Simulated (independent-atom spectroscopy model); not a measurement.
Angle-resolved photoemission from 0.34 nm Al₂O₃ on SiO₂

Simulated: angle-resolved photoelectron peak ratio of a uniform film on a substrate, with effective attenuation lengths from TPP-2M inelastic mean free paths (nominal band gaps) corrected for elastic scattering by the single-scattering albedo, Dirac-Hartree-Slater cross sections, magic-angle geometry in the dipole approximation. Angles are from the surface normal. Film Al₂O₃ (3.65 g/cm³) on SiO₂ (2.2 g/cm³), photon energy 1253.6 eV, peaks Al 2s (film) and Si 2s (substrate).

Attenuation lengths: 2.46 nm for the film peak in the film, 2.40 nm for the substrate peak in the film and 2.93 nm in the substrate.

The ratio is R = R∞·[1 − exp(−d/(L_f cos θ))]/exp(−d/(L_s cos θ)), with L_f and L_s the first two lengths and R∞ = 1.309 the ratio of the bulk signals, which holds the third.

| emission angle (°) | film/substrate ratio |
| --- | --- |
| 0 | 0.194 |
| 10 | 0.198 |
| 20 | 0.208 |
| 30 | 0.227 |
| 40 | 0.260 |
| 45 | 0.283 |
| 50 | 0.315 |
| 55 | 0.358 |
